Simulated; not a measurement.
The cell whose phonons are given is a generated cell of Bi: the first start was made by placing the elements on the sites of a structure type, and the end was not matched to a known phase here, so it may be hypothetical. Known forms of Bi include space group No. 166.

Phonons of a relaxed structure of Bi by density-functional perturbation theory (low response-accuracy setting, no LO–TO term) at Γ and zone-boundary points with q components 0 or ½ of the primitive reciprocal vectors. Method: PBE (plane waves to 420 eV, PAW, scalar-relativistic). Γ-centred k-mesh 12×12×4, Fermi–Dirac smearing 0.05 eV. The values are rounded to 5 cm⁻¹; in metals and narrow-gap cells they move by 10 % and more with mesh and smearing.

```
Bi
1.0
    3.52456     0.00000     0.00000
   -1.76228     3.05235     0.00000
    0.00000     0.00000    11.78460
Bi
4
Direct
  0.00000   0.00000   0.00000
  0.00000   0.00000   0.50000
  0.33333   0.66667   0.25000
  0.66667   0.33333   0.75000
```

Space group P6₃/mmc (No. 194), AFLOW prototype A_hP4_194_ac (A3', as in La).

### Question
Is this structure dynamically stable at those wavevectors?

### Answer
Not shown to be: there are weak imaginary modes at all four points, the largest at M (½, 0, 0) and L (½, 0, ½) (25i cm⁻¹ each), with smaller ones at Γ (10i cm⁻¹) and A (0, 0, ½) (5i cm⁻¹). Modes so soft may come from the coarse k-mesh, and no lower structure confirms an instability here.

### Question
Give the phonon wavenumbers.

### Answer
| q | wavenumbers (cm⁻¹; i marks imaginary) |
|---|---|
| Γ | 10i (×4), 0 (×3), 5 (×2), 55, 60 (×2) |
| M (½, 0, 0) | 25i, 15i (×2), 10i, 5, 15, 35 (×2), 45, 50, 55 (×2) |
| A (0, 0, ½) | 5i (×4), 15 (×4), 35 (×2), 65 (×2) |
| L (½, 0, ½) | 25i (×2), 10i (×2), 15 (×2), 30 (×2), 50 (×2), 55 (×2) |

The run was not spin-polarised and left out spin–orbit coupling.
